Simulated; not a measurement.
A scan (energy against volume; even scaling of the relaxed cell, symmetry kept) gave these values. Level of theory: PBE (plane waves to 420 eV, PAW, scalar-relativistic).

| Property | Result |
|---|---|
| Bulk modulus B₀ (third-order Birch-Murnaghan fit) | 112 GPa |
| Pressure derivative B₀′ (fit) | 4.1 |
| Equilibrium volume of the fit | 20.50 Å³/atom |

### Question
Of these crystals, all scanned alike, which one is it?
(A) hypothetical Ge (space group Pm-3n)
(B) W₃N₄ (space group Pm-3m)
(C) hypothetical WSe₂ (fluorite type, space group Fm-3m)

### Answer
C, hypothetical WSe₂ (fluorite type, space group Fm-3m). The others have, for the bulk modulus: W3N4 346 GPa, Ge 61.7 GPa

All were relaxed with their symmetry unable to fall. Ge was placed on the given prototype; in this space group it isn't among the measured cells at hand, so it is a hypothetical phase, unless it forms under other conditions; the measured ambient cells at hand have space group No. 227. Relaxed WSe2 ends ferromagnetic. Spin-orbit coupling is left out. W3N4 is run without spin polarisation. WSe2 was placed on the fluorite prototype; in this space group it isn't among the measured cells at hand, so it is a hypothetical phase, unless it forms under other conditions; the measured ambient cells at hand have space group No. 194. The magnetic order is the one the run started from; other orders were not tried. (This holds for the magnetic or f-shell members.)

(A scan under strain: stresses follow from slopes of the energy per volume, elastic moduli from its curvatures.)
